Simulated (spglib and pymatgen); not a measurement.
Space group P2₁/m (No. 11); a = 5.134 Å, b = 3.599 Å, c = 9.169 Å, α = γ = 90.00°, β = 97.56°

| atom | site | symmetry | x | y | z |
|---|---|---|---|---|---|
| Hf | 2e | m | 0.7144 | 0.2500 | 0.3486 |
| S | 2e | m | 0.1243 | 0.2500 | 0.8218 |
| S | 2e | m | 0.2377 | 0.2500 | 0.4481 |
| S | 2e | m | 0.4728 | 0.7500 | 0.1781 |

Q: Generate every atomic position in the conventional cell.

A: 8 atoms, in fractional coordinates:

```csv
atom,x,y,z
Hf,0.2856,0.7500,0.6514
Hf,0.7144,0.2500,0.3486
S,0.1243,0.2500,0.8218
S,0.8757,0.7500,0.1782
S,0.2377,0.2500,0.4481
S,0.7623,0.7500,0.5519
S,0.4728,0.7500,0.1781
S,0.5272,0.2500,0.8219
```

Structure: Materials Project mp-9922, relaxed with DFT. (spglib and pymatgen; tolerance 0.01 Å.)
